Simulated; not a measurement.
Input file for the program:

Input:
```yaml
crystal:
  lattice:
    - [3.2589949139, 0.0, 0.0]
    - [-1.629497457, 2.8223723863, 0.0]
    - [0.0, 0.0, 14.9398954208]
  atoms:
    - { symbol: Sc, position: [0.6666666667, 0.3333333333, 0.9174062448] }
    - { symbol: Sc, position: [0.3333333333, 0.6666666667, 0.0825937552] }
    - { symbol: Sc, position: [0.3333333333, 0.6666666667, 0.4174062448] }
    - { symbol: Sc, position: [0.6666666667, 0.3333333333, 0.5825937552] }
    - { symbol: Al, position: [0.3333333333, 0.6666666667, 0.75] }
    - { symbol: Al, position: [0.6666666667, 0.3333333333, 0.25] }
    - { symbol: C, position: [0.0, 0.0, 0.0] }
    - { symbol: C, position: [0.0, 0.0, 0.5] }
kpoints:
  mp_grid: { grid: [14, 14, 3] }
  band_path:
    path:
      - [[0.0, 0.0, 0.0], [0.5, 0.0, 0.0], [0.3333333333, 0.3333333333, 0.0], [0.0, 0.0, 0.0], [0.0, 0.0, 0.5], [0.5, 0.0, 0.5], [0.3333333333, 0.3333333333, 0.5], [0.0, 0.0, 0.5]]  # Γ-M-K-Γ-A-L-H-A
      - [[0.5, 0.0, 0.5], [0.5, 0.0, 0.0]]  # L-M
      - [[0.3333333333, 0.3333333333, 0.5], [0.3333333333, 0.3333333333, 0.0]]  # H-K
    npoints: 12
basis: { xc_grid: 2 }
hamiltonian:
  xc: pbesol
  pseudopotentials: { kind: paw }
scf:
  n_extra_bands: 16
  convergence: { dr2_threshold: 0.0000000001 }
  occupations: { method: gaussian, width: 0.05 }
checkpoint: { write: metal.run }
output:
  forces: true
  stress: true
  eigenvalues: true
  cutoff_correction: 700 eV
  dos:
    e_range: [-15.0, 12.0]
    de: 0.05
    nscf_kmesh: { grid: [22, 22, 5] }
    projected: { site_lists: { cell: [Al, C, Sc] } }
```

Output (shortened):

```
Pseudopotential: Sc, paw, valence charge 11
Pseudopotential: Al, paw, valence charge 3
Pseudopotential: C, paw, valence charge 4
Functional definition: PBEsol
Crystal: 8 atoms, lattice volume = 137.419 Å³
Basis set: ecut = 420 eV, 2737 PW (Γ), exchange–correlation on 48×48×200 points (8 copies of the dense FFT grid, shifted against one another)
Bands: 45, of which v1, the nominal top of the filled ones, is band 29 counted from 1 (28 counted from 0)
Symmetry: 24 space group operations
Space group: P63/mmc (ITA 194), of the structure as read, at distance tolerance 5.2e-5 Å
k-points: 48 of 588
SCF iter   1: F=—  HF=-9991.687602 eV  |F-HF|=—  |Δ(HF+E_count)|=         —  Δρ=4.63e-3  dr2=7.29e-2  ethr=1.77e-3  ⟨swp⟩=5.9  Hψ=9120  notcnv=0  defer=36
preconditioner: auto → Kerker (q_TF=auto, 2.363 Å⁻¹)
SCF iter   2: F=—  HF=-9991.676366 eV  |F-HF|=—  |Δ(HF+E_count)|=   1.12e-2  Δρ=2.47e-3  dr2=3.14e-2  ethr=1.26e-4  ⟨swp⟩=2.0  Hψ=2805  notcnv=0  defer=499
SCF iter   3: F=—  HF=-9991.670232 eV  |F-HF|=—  |Δ(HF+E_count)|=   6.13e-3  Δρ=5.24e-4  dr2=2.20e-3  ethr=5.42e-5  ⟨swp⟩=2.1  Hψ=2220  notcnv=0  defer=499
SCF iter   4: F=—  HF=-9991.669794 eV  |F-HF|=—  |Δ(HF+E_count)|=   4.38e-4  Δρ=1.75e-4  dr2=1.51e-4  ethr=3.79e-6  ⟨swp⟩=2.0  Hψ=1877  notcnv=0  defer=499
SCF iter   5: F=—  HF=-9991.669766 eV  |F-HF|=—  |Δ(HF+E_count)|=   2.80e-5  Δρ=5.53e-5  dr2=4.29e-6  ethr=2.60e-7  ⟨swp⟩=2.0  Hψ=2224  notcnv=0  defer=499
SCF iter   6: F=—  HF=-9991.669741 eV  |F-HF|=—  |Δ(HF+E_count)|=   2.54e-5  Δρ=1.01e-5  dr2=1.34e-7  ethr=7.40e-9  ⟨swp⟩=2.0  Hψ=2329  notcnv=0  defer=499
SCF iter   7: F=—  HF=-9991.669741 eV  |F-HF|=—  |Δ(HF+E_count)|=   1.32e-8  Δρ=2.69e-6  dr2=1.06e-8  ethr=2.30e-10  ⟨swp⟩=2.1  Hψ=2602  notcnv=0  defer=499
SCF iter   8: F=—  HF=-9991.669741 eV  |F-HF|=—  |Δ(HF+E_count)|=   1.72e-9  Δρ=7.85e-7  dr2=7.17e-10  ethr=1.83e-11  ⟨swp⟩=2.1  Hψ=2808  notcnv=0  defer=499
SCF iter   9: F=-9991.669741 eV  HF=-9991.669741 eV  |F-HF|=2.00e-11  |Δ(HF+E_count)|=  1.58e-10  Δρ=1.53e-7  dr2=3.78e-11  ethr=1.00e-12  ⟨swp⟩=9.4  Hψ=9108  notcnv=0
SCF 1 converged in 9 iterations: F = -9991.669741 eV  dr2 = 3.78e-11
NSCF: frozen V_eff on 111 k-points
NSCF: frozen V_eff on 156 k-points
SCF converged after 9 iterations
Free energy (F): -9991.669741 eV
Harris-Foulkes:  -9991.669741 eV  (|F-HF|=2.00e-11)
Internal energy: -9991.663409 eV  (E = F + TS)
E sigma→0 (E₀):  -9991.666575 eV
Entropy (-TS):   -0.006331 eV (-0.791 meV/atom)
Estimated correction to a cutoff of 700 eV: -0.009183 eV
Fermi energy:    8.822611 eV
--- Per-component energies (eV) ---
  E_band       = -602.467584
  E_kinetic    = 1268.303286
  E_local      = -5117.261960  (includes V_loc(G=0)·N_el)
  E_nonlocal   = 405.304042
  E_hartree    = 2008.129717
  E_xc         = -589.807778
  E_vxc        = -694.268122  (∫ρ·V_xc dr)
  E_paw        = -4825.704184  (= ΣΔE_a)
  E_vpaw       = -480.804617  (= ΣTr[D̂ρ^β])
  E_aug_tail   = 0.000059  (compensation charges beyond the density's cutoff)
  E_ewald      = -3141.223171
  E_core_change = 0.596579  (= ΣΔE_core)
  E_smearing   = -0.006331  (= −TS)
  E_closure    =  0.000000  (closes the sum)
  Σ components = -9991.669741   (vs F -9991.669741, Δ=0.00e0)
  [band-id]    e_kinetic+e_local+e_nonlocal+2·e_hartree+e_vxc+e_vpaw+e_augmentation_tail = -602.467878   (vs E_band -602.467584, Δ=-2.94e-4)
--- Forces (eV/Å), atoms counted from 1 ---
  atom   1  Sc     0.00000000     0.00000000     0.00018334
  atom   2  Sc     0.00000000     0.00000000    -0.00018334
  atom   3  Sc     0.00000000     0.00000000     0.00018334
  atom   4  Sc     0.00000000     0.00000000    -0.00018334
  atom   5  Al     0.00000000     0.00000000     0.00000000
  atom   6  Al     0.00000000     0.00000000     0.00000000
  atom   7  C      0.00000000     0.00000000     0.00000000
  atom   8  C      0.00000000     0.00000000     0.00000000
  max |Σ_I F_I| component: 3.93e-17 eV/Å
--- Stress (GPa, compression-positive) ---
        0.004036       0.000000       0.000000
        0.000000       0.004036       0.000000
        0.000000       0.000000      -0.011672
  P = ⅓ Tr σ = -0.0012 GPa (-0.012 kbar)
--- Band table (eV; the first three rows and the last of 48) ---
  k-point 0: bands = ["-39.4395", "-39.4395", "-39.3773", "-39.3772", "-18.4068", "-18.4048", "-18.0365", "-18.0344", "-18.0114", "-18.0114", "-18.0113", "-18.0113", "-17.9673", "-17.9673", "-17.9672", "-17.9672", "-0.8779", "-0.8156", "1.8478", "2.1587", …
  k-point 1: bands = ["-39.4395", "-39.4395", "-39.3773", "-39.3773", "-18.4063", "-18.4053", "-18.0360", "-18.0349", "-18.0114", "-18.0114", "-18.0113", "-18.0113", "-17.9673", "-17.9673", "-17.9672", "-17.9672", "-0.8629", "-0.8318", "1.9189", "2.0733", …
  k-point 2: bands = ["-39.4365", "-39.4365", "-39.3757", "-39.3757", "-18.4017", "-18.3999", "-18.0540", "-18.0527", "-18.0179", "-18.0179", "-18.0141", "-18.0133", "-17.9829", "-17.9828", "-17.9690", "-17.9689", "-0.8166", "-0.7588", "1.9406", "2.2319", …
  k-point 47: bands = ["-39.3596", "-39.3596", "-39.3545", "-39.3545", "-18.3521", "-18.3520", "-18.3132", "-18.3130", "-18.2859", "-18.2857", "-18.1758", "-18.1757", "-18.0738", "-18.0734", "-18.0597", "-18.0593", "0.4404", "0.4405", "6.1926", "6.2376", …
```

Cost: about 50 core-seconds (a rough figure) on shared cores.

Space group P6_3/mmc. The first step of the workflow began from a Materials Project structure, measured or hypothetical; the Crystallography Open Database copy checked does not list it. Whether it is the stable phase at ambient conditions was not checked. The cell was relaxed with PBEsol under the symmetry of its start; of distortions, only those at the zone centre were tested. The run is not spin-polarised.

Potentials: the later of the program's two PAW sets.

The program is a plane-wave DFT code.
